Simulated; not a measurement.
## Property card for InAs

InAs:
```cif
data_As4In4
_chemical_formula_sum 'In4 As4'
_space_group_name_H-M_alt 'P 1'
_space_group_IT_number 1
_cell_length_a 4.36932
_cell_length_b 4.36932
_cell_length_c 14.31682
_cell_angle_alpha 90.000
_cell_angle_beta 90.000
_cell_angle_gamma 120.000
loop_
_space_group_symop_operation_xyz
  'x, y, z'
loop_
_atom_site_label
_atom_site_type_symbol
_atom_site_fract_x
_atom_site_fract_y
_atom_site_fract_z
_atom_site_occupancy
In1 In 0.00000 0.00000 0.99998 1
In2 In 0.00000 0.00000 0.49998 1
In3 In 0.66667 0.33333 0.75019 1
In4 In 0.33333 0.66667 0.25019 1
As1 As 0.00000 0.00000 0.81304 1
As2 As 0.00000 0.00000 0.31304 1
As3 As 0.66667 0.33333 0.56242 1
As4 As 0.33333 0.66667 0.06242 1
```

Space group P6_3mc (No. 186); conventional cell a = 4.369 Å, b = 4.369 Å, c = 14.317 Å, α = 90.00°, β = 90.00°, γ = 120.00°.

Method: DFT-PBE with PAW potentials. Geometry: relaxed at this level of theory. Other levels are named where they apply.

### Cell and energy

```yaml
volume_per_atom: 29.59 Å³
density: 5.32 g/cm³
Formation energy from the elements (no fitted shifts): -0.24 eV/atom
```

### Electronic structure

```yaml
electronic_character: no gap, with almost no states at the Fermi level (zero-gap or semimetallic)
Density of states at the Fermi level: 0.01 states/eV per atom (mean over ±0.08 eV)
```

### Mechanics

```yaml
Bulk modulus (Birch–Murnaghan fit): 48.3 GPa
Pressure derivative B′: 4.8
```

The cell is a constructed one: a structure type filled with these elements; the Crystallography Open Database copy checked does not list it. It is not the phase usual at ambient conditions (space group No. 216). The PBE relaxation kept the symmetry of its start; its stability against distortions is not shown here. The references are the lowest solids computed at this level, not always the standard phases. Spin–orbit coupling is left out wherever it is not named.

Potentials: the later of the program's two PAW sets.
